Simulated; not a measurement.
MoPt in space group Pmma (No. 51; Mo on 2e, Pt on 2f) at seven volumes, the unnamed program at the LDA level (PAW), shape and atoms relaxed at each. One row is withheld.

| V (Å³/atom) | P (GPa) |
|---|---|
| 13.308 | 37.79 |
| 13.746 | 22.97 |
| 14.185 | 10.49 |
| 14.624 | 0.00 |
| 15.063 | ? |
| 15.501 | -16.21 |
| 15.940 | -22.39 |

**Question.** Fit the shown pressures and predict the withheld one.

**Answer.** P = (3/2)B₀(x^(7/2) − x^(5/2))[1 + (3/4)(B′ − 4)(x − 1)] with x = (V₀/V)^(2/3). Least squares on the six rows gives V₀ = 14.624 Å³/atom, B₀ = 320 GPa, B′ = 4.79. At V = 15.063, x = 0.9805 and P = -8.82 GPa. The run itself gave -8.81 GPa.

The workflow started from a Materials Project entry (that database holds measured and hypothetical structures alike); the Crystallography Open Database copy checked does not list it. With Mo and Pt taken as one species the cell is close to, though not exactly at, the higher symmetry P6_3/mmc (hexagonal close packing), so it may be an ordered model of a mixed-site phase. Whether it is the stable phase at ambient conditions was not checked. Symmetry was held in the LDA relaxation; of distortions, only those at the zone centre were tested. The run is not spin-polarised. Spin–orbit coupling is left out wherever it is not named.

Potentials: the later of the program's two PAW sets.
